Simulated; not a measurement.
Zr2C:
```
Zr2C
1.0
    3.60192     0.00000     0.00000
    0.00000     3.60192     0.00000
    0.00000     0.00000     6.90406
Zr C
4 2
Direct
  0.00000   0.00000   0.00000
  0.50000   0.50000   0.00000
  0.50000   0.00000   0.36982
  0.00000   0.50000   0.63018
  0.50000   0.00000   0.72923
  0.00000   0.50000   0.27077
```

Relaxed with PBEsol. Special points in fractions of this cell's reciprocal vectors: Γ (0.000, 0.000, 0.000); X (0.000, 0.500, 0.000); M (0.500, 0.500, 0.000); Z (0.000, 0.000, 0.500); R (0.000, 0.500, 0.500); A (0.500, 0.500, 0.500).

List the band energies nearest the Fermi level at these points for DFT-PBEsol with spin–orbit coupling with PAW potentials.

In eV from the Fermi level; about four levels below and three above (degenerate sets whole), none deeper than 8.9 eV; points with the same levels are listed once.

```json
[
 {"k": "Γ", "below": "-0.63 -0.63 -0.61 -0.61", "above": "0.96 0.96 0.97 0.97"},
 {"k": "X", "below": "-0.12 -0.12 -0.12 -0.12", "above": "1.40 1.40 1.40 1.40"},
 {"k": "M", "below": "-0.54 -0.54 -0.54 -0.54", "above": "0.40 0.40 0.40 0.40"},
 {"k": "Z", "below": "-1.19 -1.19 -1.11 -1.11", "above": "0.10 0.10 0.86 0.86"},
 {"k": "R", "below": "-0.94 -0.94 -0.94 -0.94", "above": "0.50 0.50 0.50 0.50"},
 {"k": "A", "below": "-0.70 -0.70 -0.70 -0.70 -0.69 -0.69 -0.69 -0.69", "above": "3.59 3.59 3.59 3.59"}
]
```

Space group P4/nmm. A made-up cell: these elements were put on the sites of a structure type; neither database checked (COD, Materials Project) lists it. Its standing as an ambient phase is unchecked. Symmetry was held in the PBEsol relaxation; of distortions, only those at the zone centre were tested. No spin polarisation was allowed.

Potentials: the earlier of the program's two PAW sets. The files were generated under PBE; for other functionals the program regenerates the frozen cores, and for LDA and PBEsol the local potential too.
